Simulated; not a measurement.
hypothetical SiC (space group P6_422)

```yaml
crystal:
  lattice:
    - [3.08499, 0.00000, 0.00000]
    - [-1.54249, 2.67168, 0.00000]
    - [0.00000, 0.00000, 7.06172]
  atoms:
    - { symbol: Si, position: [0.00000, 0.50000, 0.33333] }
    - { symbol: Si, position: [0.50000, 0.50000, 0.66667] }
    - { symbol: Si, position: [0.50000, 0.00000, 0.00000] }
    - { symbol: C, position: [0.00000, 0.50000, 0.83333] }
    - { symbol: C, position: [0.50000, 0.50000, 0.16667] }
    - { symbol: C, position: [0.50000, 0.00000, 0.50000] }
```

The volume is varied about the relaxed value V₀ at fixed cell shape. Symmetry pins the atoms to their sites.

Computed with PBE (plane waves to 420 eV, PAW, scalar-relativistic). k mesh 12×12×5 (Γ-centred), Fermi-Dirac smearing 0.05 eV. The energy includes the smearing's −TS. SiC was placed on the given prototype; in this space group it isn't among the measured cells at hand, so it is a hypothetical phase, unless it forms under other conditions; the measured ambient cells at hand have space group No. 186 or 216. SiC was relaxed with its symmetry unable to fall. The relaxation of SiC began in P3_121 and ended in this group. The zero of ΔE is the relaxed starting cell.

Q: Estimate the ΔE (meV/atom) for V/V₀ = 0.900, 0.925, 0.950, 0.975, 1.025, 1.050, 1.075, 1.100.

A: 
```tsv
V/V₀	ΔE (meV/atom)
0.900	80.9
0.925	43.5
0.950	18.5
0.975	4.4
1.025	4.1
1.050	15.6
1.075	33.7
1.100	57.5
```

(Under strain, the slope of the energy per volume gives the stress and its curvature an elastic modulus.)
